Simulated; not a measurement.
Relaxed-ion elastic tensor of Ge3N4 in space group Fd-3m (No. 227; Ge on 16c, Ge on 8b, N on 32e) in GPa (Voigt order), plane-wave PAW r²SCAN; density 6.56 g/cm³, 9.90 Å³ per atom.

```
404  169  169  0.0  0.0  0.0
169  404  169  0.0  0.0  0.0
169  169  404  0.0  0.0  0.0
0.0  0.0  0.0  244  0.0  0.0
0.0  0.0  0.0  0.0  244  0.0
0.0  0.0  0.0  0.0  0.0  244
```

Task: Is the crystal mechanically stable?

Result: Yes: the smallest eigenvalue of C is 235 GPa.

Task: Work out the Voigt, Reuss and Hill averages.

Result: K_V = 247, K_R = 247, K_H = 247; G_V = 193, G_R = 171, G_H = 182 GPa.

Task: Give Young's modulus, Poisson's ratio, Pugh's ratio and the universal anisotropy index.

Result: E = 9KG/(3K + G) = 438 GPa; ν = 0.20; K/G = 1.36 (brittle by the Pugh limit of 1.75); A_U = 5G_V/G_R + K_V/K_R − 6 = 0.66.

Task: Estimate the sound speeds and the Debye temperature.

Result: v_l = √((K + 4G/3)/ρ) = 8640 m/s, v_t = √(G/ρ) = 5260 m/s, mean 5810 m/s; Θ = (h/k)(3n/4πV)^(1/3) v_m = 806 K.

Task: Give the Zener ratio and Young's modulus along [100], [110] and [111].

Result: A = 2C44/(C11 − C12) = 2.07; 1/E = S11 − 2(S11 − S12 − S44/2)Γ with Γ = 0, 1/4, 1/3 gives 305, 458, 550 GPa.

Task: Solve the Christoffel equation for the three sound speeds along [100], [110], [111].

Result: Eigenvalues of C_ijkl n_j n_l equal ρv². In km/s, slowest first: [100] 6.09, 6.09, 7.85; [110] 4.23, 6.09, 8.99; [111] 4.93, 4.93, 9.33.

Symmetry was held in the r²SCAN relaxation.

Potentials: the later of the program's two PAW sets.
